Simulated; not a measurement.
Input file for the program:

Input:
```yaml
crystal:
  lattice:
    - [5.2988426509, 2.0262963919, 0.0]
    - [-5.2988426509, 2.0262963919, 0.0]
    - [-0.0712130645, 0.0, 10.6549291088]
  atoms:
    - { symbol: Zr, position: [0.1442499094, 0.8557500906, 0.5659049465] }
    - { symbol: Zr, position: [0.1466887667, 0.8533112333, 0.9366556059] }
    - { symbol: Zr, position: [0.1915763335, 0.8084236665, 0.2482247559] }
    - { symbol: Zr, position: [0.809131368, 0.190868632, 0.7561510327] }
    - { symbol: Zr, position: [0.8589822647, 0.1410177353, 0.059805207] }
    - { symbol: Zr, position: [0.8615576166, 0.1384423834, 0.4370309893] }
    - { symbol: N, position: [0.2973891569, 0.7026108431, 0.4265745513] }
    - { symbol: N, position: [0.301981567, 0.698018433, 0.0818121613] }
    - { symbol: N, position: [0.2376116358, 0.7623883642, 0.7442990398] }
    - { symbol: N, position: [0.7038332972, 0.2961667028, 0.9253637673] }
    - { symbol: O, position: [0.0460477138, 0.9539522862, 0.1161345656] }
    - { symbol: O, position: [0.0418462948, 0.9581537052, 0.3814364045] }
    - { symbol: O, position: [0.9535401886, 0.0464598114, 0.611912564] }
    - { symbol: O, position: [0.9565641047, 0.0434358953, 0.8846111222] }
    - { symbol: O, position: [0.6946800984, 0.3053199016, 0.5716519506] }
    - { symbol: O, position: [0.7547596838, 0.2452403162, 0.2524613363] }
kpoints:
  mp_grid: { grid: [7, 7, 3] }
hamiltonian:
  xc: r2scan
  pseudopotentials: { kind: paw }
scf:
  occupations: { method: gaussian, width: 0.01 }
relax:
  f_tol: 0.01
  max_steps: 60
  cell: { stress_tol: 0.015 }
output: { eigenvalues: true }
```

Output (shortened):

```
Pseudopotential: Zr, paw, valence charge 12
Pseudopotential: N, paw, valence charge 5
Pseudopotential: O, paw, valence charge 6
Functional definition: r2SCAN
Crystal: 16 atoms, lattice volume = 228.804 Å³
Basis set: ecut = 500 eV, 5839 PW (Γ), exchange–correlation on 180×180×320 points (64 copies of the dense FFT grid, shifted against one another)
Bands: 80, of which v1, the nominal top of the filled ones, is band 64 counted from 1 (63 counted from 0)
Symmetry: 2 space group operations
Space group: Cm (ITA 8), of the structure as read, at distance tolerance 6.1e-5 Å
k-points: 44 of 147 (time reversal used)
SCF iter   1: F=—  HF=-30151.548773 eV  |F-HF|=—  |Δ(HF+E_count)|=         —  Δρ=1.34e-2  dr2=5.37e-1  dr2_τ=1.09e0  ethr=1.77e-3  ⟨swp⟩=5.8  Hψ=12023  notcnv=0  defer=142
preconditioner: auto → Resta (q_TF=auto, 2.477 Å⁻¹)
SCF iter   2: F=—  HF=-30151.801790 eV  |F-HF|=—  |Δ(HF+E_count)|=   2.53e-1  Δρ=6.44e-3  dr2=3.95e-2  dr2_τ=2.15e-2  ethr=4.20e-4  ⟨swp⟩=2.1  Hψ=6041  notcnv=0  defer=468
SCF iter   3: F=—  HF=-30151.801518 eV  |F-HF|=—  |Δ(HF+E_count)|=   2.73e-4  Δρ=2.87e-3  dr2=1.02e-2  dr2_τ=1.20e-3  ethr=3.08e-5  ⟨swp⟩=2.6  Hψ=5850  notcnv=0  defer=468
SCF iter   4: F=—  HF=-30151.801932 eV  |F-HF|=—  |Δ(HF+E_count)|=   4.14e-4  Δρ=6.40e-4  dr2=6.19e-4  dr2_τ=1.27e-4  ethr=7.94e-6  ⟨swp⟩=2.9  Hψ=5728  notcnv=0  defer=468
SCF iter   5: F=—  HF=-30151.801966 eV  |F-HF|=—  |Δ(HF+E_count)|=   3.41e-5  Δρ=2.46e-4  dr2=1.25e-4  dr2_τ=2.43e-5  ethr=4.84e-7  ⟨swp⟩=2.0  Hψ=4812  notcnv=0  defer=468
SCF iter   6: F=—  HF=-30151.801968 eV  |F-HF|=—  |Δ(HF+E_count)|=   2.31e-6  Δρ=5.82e-5  dr2=7.62e-6  dr2_τ=7.92e-7  ethr=9.80e-8  ⟨swp⟩=2.0  Hψ=4773  notcnv=0  defer=468
SCF iter   7: F=—  HF=-30151.801796 eV  |F-HF|=—  |Δ(HF+E_count)|=   1.73e-4  Δρ=1.65e-5  dr2=7.43e-7  dr2_τ=7.62e-8  ethr=5.95e-9  ⟨swp⟩=2.0  Hψ=5009  notcnv=0  defer=468
SCF iter   8: F=—  HF=-30151.801796 eV  |F-HF|=—  |Δ(HF+E_count)|=   3.35e-7  Δρ=1.15e-5  dr2=3.07e-7  dr2_τ=3.64e-8  ethr=7.81e-11  ⟨swp⟩=13.4  Hψ=17670  notcnv=0
SCF iter   9: F=-30151.801796 eV  HF=-30151.801796 eV  |F-HF|=4.42e-9  |Δ(HF+E_count)|=   4.13e-8  Δρ=2.94e-6  dr2=2.03e-8  dr2_τ=1.86e-9  ethr=7.81e-11  ⟨swp⟩=3.0  Hψ=11700  notcnv=0
SCF 1 converged in 9 iterations: F = -30151.801796 eV  dr2 = 2.03e-8
relax step   1: F+E_penalty+E_count = -30151.80179596 eV  Δ(F+E_penalty+E_count) = +0.000e0 eV  max|allowed force component| = 8.545e-3 eV/Å  Δτ_max = 0.0000 Å  P = +0.022 GPa  Ω = 228.804 Å³  (9 SCF iters, dr2 threshold 1.00e-7 eV, accepted)
Crystal: 16 atoms, lattice volume = 228.839 Å³
Basis set: ecut = 500 eV, 5841 PW (Γ), exchange–correlation on 180×180×320 points (64 copies of the dense FFT grid, shifted against one another)
iter 1 solved again at ethr=1.26e-8 eV; its pass at ethr=3.10e-3 eV (dr2=1.61e-5 eV) is discarded
SCF iter   1: F=—  HF=-30151.801915 eV  |F-HF|=—  |Δ(HF+E_count)|=         —  Δρ=9.31e-5  dr2=1.42e-5  dr2_τ=2.28e-4  ethr=1.26e-8  ⟨swp⟩=2.5  Hψ=13097  notcnv=0
preconditioner: auto → Resta (q_TF=auto, 2.476 Å⁻¹)
SCF iter   2: F=—  HF=-30151.801957 eV  |F-HF|=—  |Δ(HF+E_count)|=   4.20e-5  Δρ=4.70e-5  dr2=2.85e-6  dr2_τ=3.95e-7  ethr=1.11e-8  ⟨swp⟩=2.0  Hψ=6292  notcnv=0
SCF iter   3: F=—  HF=-30151.801778 eV  |F-HF|=—  |Δ(HF+E_count)|=   1.78e-4  Δρ=1.69e-5  dr2=5.51e-7  dr2_τ=1.05e-7  ethr=2.23e-9  ⟨swp⟩=2.0  Hψ=5015  notcnv=0
SCF iter   4: F=—  HF=-30151.801778 eV  |F-HF|=—  |Δ(HF+E_count)|=   5.53e-8  Δρ=5.03e-6  dr2=4.63e-8  dr2_τ=8.32e-9  ethr=4.30e-10  ⟨swp⟩=2.0  Hψ=5087  notcnv=0
SCF iter   5: F=—  HF=-30151.801778 eV  |F-HF|=—  |Δ(HF+E_count)|=   2.43e-8  Δρ=1.68e-6  dr2=5.25e-9  dr2_τ=6.60e-10  ethr=3.61e-11  ⟨swp⟩=2.0  Hψ=5242  notcnv=0
SCF iter   6: F=-30151.801778 eV  HF=-30151.801778 eV  |F-HF|=6.62e-10  |Δ(HF+E_count)|=   3.54e-9  Δρ=8.48e-7  dr2=1.54e-9  dr2_τ=2.42e-10  ethr=1.74e-12  ⟨swp⟩=7.4  Hψ=14642  notcnv=0
SCF 2 converged in 6 iterations: F = -30151.801778 eV  dr2 = 1.54e-9
relax step   2: F+E_penalty+E_count = -30151.80177835 eV  Δ(F+E_penalty+E_count) = +1.761e-5 eV  max|allowed force component| = 6.885e-3 eV/Å  Δτ_max = 0.0010 Å  P = -0.007 GPa  Ω = 228.839 Å³  energy of the carried Pulay correction = -1.979e-5 eV  (6 SCF …
Crystal: 16 atoms, lattice volume = 228.836 Å³
iter 1 solved again at ethr=1.41e-9 eV; its pass at ethr=3.10e-3 eV (dr2=1.81e-6 eV) is discarded
SCF iter   1: F=—  HF=-30151.801784 eV  |F-HF|=—  |Δ(HF+E_count)|=         —  Δρ=3.41e-5  dr2=1.55e-6  dr2_τ=3.05e-5  ethr=1.41e-9  ⟨swp⟩=3.4  Hψ=13632  notcnv=0
preconditioner: auto → Resta (q_TF=auto, 2.477 Å⁻¹)
SCF iter   2: F=—  HF=-30151.801790 eV  |F-HF|=—  |Δ(HF+E_count)|=   5.07e-6  Δρ=1.73e-5  dr2=3.05e-7  dr2_τ=4.56e-8  ethr=1.21e-9  ⟨swp⟩=2.0  Hψ=6292  notcnv=0
SCF iter   3: F=—  HF=-30151.801790 eV  |F-HF|=—  |Δ(HF+E_count)|=   5.07e-8  Δρ=5.54e-6  dr2=5.26e-8  dr2_τ=9.71e-9  ethr=2.38e-10  ⟨swp⟩=2.0  Hψ=5118  notcnv=0
SCF iter   4: F=—  HF=-30151.801790 eV  |F-HF|=—  |Δ(HF+E_count)|=   1.10e-8  Δρ=1.90e-6  dr2=6.28e-9  dr2_τ=1.25e-9  ethr=4.11e-11  ⟨swp⟩=2.0  Hψ=5182  notcnv=0
SCF iter   5: F=-30151.801790 eV  HF=-30151.801790 eV  |F-HF|=3.93e-10  |Δ(HF+E_count)|=   2.76e-9  Δρ=5.56e-7  dr2=4.23e-10  dr2_τ=5.63e-11  ethr=3.19e-12  ⟨swp⟩=6.2  Hψ=12537  notcnv=0
SCF 3 converged in 5 iterations: F = -30151.801790 eV  dr2 = 4.23e-10
relax step   3: F+E_penalty+E_count = -30151.80178958 eV  Δ(F+E_penalty+E_count) = -1.123e-5 eV  max|allowed force component| = 2.574e-3 eV/Å  Δτ_max = 0.0003 Å  P = -0.003 GPa  Ω = 228.836 Å³  energy of the carried Pulay correction = -1.795e-5 eV  (5 SCF …
Crystal: 16 atoms, lattice volume = 228.836 Å³
iter 1 solved again at ethr=3.25e-8 eV; its pass at ethr=3.10e-3 eV (dr2=4.17e-5 eV) is discarded
SCF iter   1: F=—  HF=-30151.801979 eV  |F-HF|=—  |Δ(HF+E_count)|=         —  Δρ=1.31e-5  dr2=7.26e-9  dr2_τ=5.67e-10  ethr=3.25e-8  ⟨swp⟩=4.9  Hψ=25412  notcnv=0
preconditioner: auto → Resta (q_TF=auto, 2.477 Å⁻¹)
SCF iter   2: F=—  HF=-30151.801806 eV  |F-HF|=—  |Δ(HF+E_count)|=   1.73e-4  Δρ=6.60e-6  dr2=1.95e-9  dr2_τ=4.70e-8  ethr=5.67e-12  ⟨swp⟩=3.2  Hψ=8375  notcnv=0
SCF iter   3: F=—  HF=-30151.801806 eV  |F-HF|=—  |Δ(HF+E_count)|=   5.51e-8  Δρ=4.85e-7  dr2=4.51e-10  dr2_τ=1.82e-10  ethr=1.52e-12  ⟨swp⟩=2.0  Hψ=5280  notcnv=0
SCF iter   4: F=—  HF=-30151.801806 eV  |F-HF|=—  |Δ(HF+E_count)|=  7.64e-11  Δρ=8.92e-8  dr2=1.45e-11  dr2_τ=1.94e-11  ethr=1.00e-12  ⟨swp⟩=6.0  Hψ=17785  notcnv=0
SCF iter   5: F=-30151.801806 eV  HF=-30151.801806 eV  |F-HF|=3.64e-12  |Δ(HF+E_count)|=  1.09e-11  Δρ=4.35e-8  dr2=3.31e-12  dr2_τ=7.89e-13  ethr=1.00e-12  ⟨swp⟩=5.0  Hψ=13582  notcnv=0
SCF 4 converged in 5 iterations: F = -30151.801806 eV  dr2 = 3.31e-12
relax step   4: F+E_penalty+E_count = -30151.80180603 eV  Δ(F+E_penalty+E_count) = -1.645e-5 eV  max|allowed force component| = 2.573e-3 eV/Å  Δτ_max = 0.0000 Å  P = -0.003 GPa  Ω = 228.836 Å³  stress off target by 9.59e-3 GPa  SCF on the basis re-selected at …
basis re-selected at this cell: Δ(F+E_penalty+E_count) = -1.645e-5 eV, ΔP =  0.000 GPa vs the last step
the relaxation is at rest under the 2 symmetry operations that the run kept from its start: a minimum is not shown …
SCF converged after 5 iterations
Stability not checked: this state was not tested for a lower state beside it, because too few of the mixer's solves of this state at the end of the SCF gave a …
Free energy (F): -30151.801806 eV
Harris-Foulkes:  -30151.801806 eV  (|F-HF|=3.64e-12)
Internal energy: -30151.801806 eV  (E = F + TS)
E sigma→0 (E₀):  -30151.801806 eV
Fermi energy:    10.624611 eV
--- Per-component energies (eV) ---
  E_band       = -893.193285
  E_kinetic    = 3593.504591
  E_local      = -8329.537913  (includes V_loc(G=0)·N_el)
  E_nonlocal   = 917.562622
  E_hartree    = 2910.071230
  E_xc         = -1626.377744
  E_vxc        = -2257.230681  (∫ρ·V_xc dr)
  E_paw        = -19292.820407  (= ΣΔE_a)
  E_vpaw       = -773.547566  (= ΣTr[D̂ρ^β])
  E_aug_tail   = 0.006395  (compensation charges beyond the density's cutoff)
  E_vtau       = 135.906824  (kinetic-family band-sum trace: ∫τ·v_τ [+ j·A + Jᵃ·Aᵃ] dr)
  E_ewald      = -8322.912227
  E_core_change = -1.298354  (= ΣΔE_core)
  E_smearing   =  0.000000  (= −TS)
  E_closure    = 0.000000  (closes the sum)
  Σ components = -30151.801806   (vs F -30151.801806, Δ=0.00e0)
  [band-id]    e_kinetic+e_local+e_nonlocal+2·e_hartree+e_vxc+e_vpaw+e_augmentation_tail+e_vtau = -893.193268   (vs E_band -893.193285, Δ=1.77e-5)
--- Forces (eV/Å), atoms counted from 1 ---
  atom   1  Zr     0.00097561     0.00000000    -0.00025302
  atom   2  Zr     0.00204625     0.00000000    -0.00257533
  atom   3  Zr    -0.00017437     0.00000000    -0.00189798
  atom   4  Zr     0.00108721     0.00000000    -0.00083487
  atom   5  Zr     0.00062727     0.00000000    -0.00017397
  atom   6  Zr     0.00116220     0.00000000    -0.00188791
  atom   7  N     -0.00149175     0.00000000     0.00100276
  atom   8  N     -0.00036944     0.00000000    -0.00004597
  atom   9  N     -0.00033818     0.00000000     0.00142364
  atom  10  N      0.00005408     0.00000000     0.00103761
  atom  11  O      0.00037022     0.00000000     0.00177495
  atom  12  O     -0.00224471     0.00000000     0.00014553
  atom  13  O      0.00019156     0.00000000     0.00111536
  atom  14  O     -0.00147142     0.00000000    -0.00014785
  atom  15  O     -0.00015564     0.00000000     0.00028416
  atom  16  O     -0.00027013     0.00000000     0.00099667
  max |Σ_I F_I| component: 3.62e-5 eV/Å
--- Stress (GPa, compression-positive) ---
       -0.009528       0.000000      -0.000817
        0.000000      -0.001698       0.000000
       -0.000818       0.000000       0.000793
  P = ⅓ Tr σ = -0.0035 GPa (-0.035 kbar)
--- Band table (eV; the first three rows and the last of 44) ---
  k-point 0: bands = ["-40.6504", "-40.5909", "-40.5101", "-40.3110", "-40.1799", "-40.0497", "-18.5219", "-18.2760", "-18.2059", "-18.1529", "-18.0731", "-18.0654", "-18.0141", "-17.9907", "-17.9593", "-17.8219", "-17.7854", "-17.7112", "-17.6550", …
  k-point 1: bands = ["-40.6504", "-40.5910", "-40.5101", "-40.3110", "-40.1799", "-40.0497", "-18.5159", "-18.2736", "-18.2118", "-18.1527", "-18.1280", "-18.0735", "-18.0449", "-17.9568", "-17.8805", "-17.8100", "-17.7853", "-17.7182", "-17.6549", …
  k-point 2: bands = ["-40.6480", "-40.5895", "-40.5110", "-40.3100", "-40.1783", "-40.0506", "-18.5276", "-18.3246", "-18.2321", "-18.1839", "-18.1095", "-18.0671", "-18.0217", "-17.9925", "-17.9478", "-17.8346", "-17.7824", "-17.7159", "-17.6760", …
  k-point 43: bands = ["-40.6431", "-40.5914", "-40.5167", "-40.3102", "-40.1741", "-40.0568", "-18.4517", "-18.3767", "-18.1911", "-18.1616", "-18.1188", "-18.0739", "-18.0599", "-17.9480", "-17.8845", "-17.7779", "-17.7772", "-17.7066", "-17.6606", …
--- Relaxed structure (3 steps of the walk, 3 accepted, 1 SCFs on fresh bases) ---
  F+E_penalty+E_count = -30151.80180603 eV   max|allowed force component| = 2.573e-3 eV/Å   (the final SCF, on the basis selected at the relaxed cell)
  cell:  # Å, volume = 228.8359 Å³
    - [5.299450847822454, 2.026378566722755, -0.0001350741948661529]
    - [-5.299450847822454, 2.026378566722755, 0.0001350741948661529]
    - [-0.07149284588530737, 0.0, 10.654737471714112]
  atoms:
    - { symbol: Zr, position: [0.14425275817376304, 0.8557472418262367, 0.5658989106786402] }
    - { symbol: Zr, position: [0.14672589410306355, 0.8532741058969364, 0.9366460180595243] }
    - { symbol: Zr, position: [0.19153544715160922, 0.8084645528483907, 0.2482147152857023] }
    - { symbol: Zr, position: [0.8091860994594741, 0.19081390054052588, 0.7561616341275172] }
    - { symbol: Zr, position: [0.8589891971503183, 0.14101080284968162, 0.059803932564313614] }
    - { symbol: Zr, position: [0.861536720705025, 0.13846327929497484, 0.4370213854412251] }
    - { symbol: N, position: [0.297348479765928, 0.7026515202340718, 0.42657327192398165] }
    - { symbol: N, position: [0.30198701396417604, 0.6980129860358238, 0.0818196822571438] }
    - { symbol: N, position: [0.23764171154650704, 0.7623582884534928, 0.7443144078071835] }
    - { symbol: N, position: [0.703855649787448, 0.29614435021255187, 0.925362583101451] }
    - { symbol: O, position: [0.0460309343261243, 0.9539690656738756, 0.11612803348093567] }
    - { symbol: O, position: [0.041780900890264545, 0.9582190991097352, 0.3814169434261643] }
    - { symbol: O, position: [0.9535681485914302, 0.0464318514085696, 0.6119138910145555] }
    - { symbol: O, position: [0.956601350739059, 0.04339864926094083, 0.8846281820117483] }
    - { symbol: O, position: [0.694689942408746, 0.30531005759125385, 0.5716647692282403] }
    - { symbol: O, position: [0.7547097511370625, 0.2452902488629374, 0.25246163979167197] }
```

Cost: about 11 core-minutes (a rough figure) on shared cores.

The workflow started from a Materials Project entry (that database holds measured and hypothetical structures alike); the Crystallography Open Database copy checked does not list it. With N and O taken as one species the cell has the higher symmetry Cmcm, so it may be an ordered model of a mixed-site phase. Its standing as an ambient phase is unchecked. Symmetry was held in the r²SCAN relaxation; its stability against distortions is not shown here. The run is not spin-polarised. Spin–orbit coupling is left out wherever it is not named.

Potentials: the later of the program's two PAW sets.

The program is a plane-wave DFT code.
